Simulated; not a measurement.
SiBCN:
```
SiBCN
1.0
    1.41513     0.81703     4.64194
   -1.41513     0.81703     4.64194
    0.00000    -1.63406     4.64194
B N Si C
1 1 1 1
Direct
  0.99432   0.99432   0.99432
  0.11874   0.11874   0.11874
  0.50421   0.50421   0.50421
  0.63276   0.63276   0.63276
```

Tensor components refer to the Cartesian frame of this cell.

### Question
Give the high-frequency dielectric tensor and the Born effective charge tensors of the independent atoms from DFPT, plane-wave PAW PBEsol.

### Answer

ε∞:
```
6.13  0.00  0.00
0.00  6.13  0.00
0.00  0.00  6.70
```
Z* of atom 1 (B), rows: field, columns: displacement, in e:
```
1.36  0.00  0.00
0.00  1.36  0.00
0.00  0.00  1.90
```
Z* of atom 2 (N), rows: field, columns: displacement, in e:
```
-2.36   0.00   0.00
 0.00  -2.36   0.00
 0.00   0.00  -3.11
```
Z* of atom 3 (Si), rows: field, columns: displacement, in e:
```
3.17  0.00  0.00
0.00  3.17  0.00
0.00  0.00  3.05
```
Z* of atom 4 (C), rows: field, columns: displacement, in e:
```
-2.17   0.00   0.00
 0.00  -2.17   0.00
 0.00   0.00  -1.84
```

Space group R3m. The start of the workflow was typed in or built on a structure type; neither database checked (COD, Materials Project) lists it. Its standing as an ambient phase is unchecked. The PBEsol relaxation kept the symmetry of its start; whether a distortion lowers the energy is not shown. The volume moved by -19 % from the start of the relaxation.

Potentials: the earlier of the program's two PAW sets. The files were generated under PBE; for other functionals the program regenerates the frozen cores, and for LDA and PBEsol the local potential too.
